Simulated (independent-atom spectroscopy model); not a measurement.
Model calculation of the specular X-ray reflectivity by Parratt recursion with Névot-Croce roughness and Henke factors; no beam divergence or background; θ is the grazing angle of incidence, not 2θ. Photon energy 17479.3 eV (λ = 0.7093 Å).

Question: A film of La₂O₃ lies on GaN (density 6.15 g/cm³, roughness 0.72 nm). What thickness, density and surface roughness give this curve?

| θ (°) | log₁₀ R |
| --- | --- |
| 0.06 | -0.01 |
| 0.07 | -0.02 |
| 0.08 | -0.02 |
| 0.09 | -0.03 |
| 0.1 | -0.03 |
| 0.11 | -0.04 |
| 0.12 | -0.05 |
| 0.13 | -0.06 |
| 0.14 | -0.09 |
| 0.15 | -0.27 |
| 0.16 | -0.52 |
| 0.17 | -0.91 |
| 0.18 | -1.32 |
| 0.19 | -1.23 |
| 0.2 | -1.30 |
| 0.21 | -1.55 |
| 0.22 | -1.81 |
| 0.23 | -1.83 |
| 0.24 | -1.79 |
| 0.25 | -1.86 |
| 0.26 | -2.05 |
| 0.27 | -2.25 |
| 0.28 | -2.30 |
| 0.29 | -2.25 |
| 0.3 | -2.26 |
| 0.31 | -2.36 |
| 0.32 | -2.54 |
| 0.33 | -2.68 |
| 0.34 | -2.68 |
| 0.35 | -2.63 |
| 0.36 | -2.65 |
| 0.37 | -2.75 |
| 0.38 | -2.90 |
| 0.39 | -3.02 |
| 0.4 | -3.01 |
| 0.41 | -2.97 |
| 0.42 | -2.98 |
| 0.43 | -3.06 |
| 0.44 | -3.19 |
| 0.45 | -3.30 |
| 0.46 | -3.31 |
| 0.47 | -3.27 |
| 0.48 | -3.27 |
| 0.49 | -3.33 |
| 0.5 | -3.45 |
| 0.51 | -3.55 |
| 0.52 | -3.59 |
| 0.53 | -3.56 |
| 0.54 | -3.54 |
| 0.55 | -3.58 |
| 0.56 | -3.67 |
| 0.57 | -3.78 |
| 0.58 | -3.83 |
| 0.59 | -3.82 |
| 0.6 | -3.79 |
| 0.61 | -3.81 |
| 0.62 | -3.88 |
| 0.63 | -3.98 |
| 0.64 | -4.05 |
| 0.65 | -4.06 |

Answer: The curve was made with thickness 31 nm, density 5.82 g/cm³ and roughness 0.4 nm. In a fit the fringe spacing fixes the thickness, the fringe contrast the density (the film is lighter than the substrate, whose critical angle can dominate), and the decay at high angle the roughness. Three successive clear minima on this grid, from 0.46° to 0.58°, give λ/(2Δsin θ) ≈ 34 nm without a refraction correction.
